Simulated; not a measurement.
MnCO₃:
```xyz
10
Lattice="2.3832 1.3759 5.1838 -2.3832 1.3759 5.1838 0.0000 -2.7518 5.1838" Properties=species:S:1:pos:R:3 pbc="T T T"
Mn     0.0000     0.0000     7.7758
Mn     0.0000     0.0000     0.0000
C      0.0000     0.0000     3.8879
C      0.0000     0.0000    11.6636
O     -0.6432    -1.6377     9.0717
O     -1.0967     1.3759     9.0717
O      1.7399     0.2618     9.0717
O      0.6432     1.6377     6.4798
O      1.0967    -1.3759     6.4798
O     -1.7399    -0.2618     6.4798
```
The run is spin-polarised.

Relaxed with r²SCAN. Signs of the starting moments, in the order of the atoms: − + 0 0 0 0 0 0 0 0.

### Question
Give charges and volumes of the independent atoms from Bader basins, r²SCAN (plane waves, PAW).

### Answer


```
atom  Bader charge (e)  Bader volume (Å³)
----  ----------------  -----------------
Mn1              +1.60                9.9
Mn2              +1.60                9.9
C3               +2.37                3.0
O5               -1.32               12.7
```

Space group R-3c. The workflow started from an entry of the Crystallography Open Database (COD). Whether it is the stable phase at ambient conditions was not checked. The r²SCAN relaxation kept the symmetry of its start, as lowered by the spin order; whether a distortion lowers the energy is not shown. Spin order of the final state: antiferromagnetic, chosen from 5 collinear starts compared on coarse meshes (ties went to the first, and starts can fall back to one state), not a proven ground state. Other orbital occupations within this spin state were not tried. No Hubbard U is applied.

Potentials: the later of the program's two PAW sets.
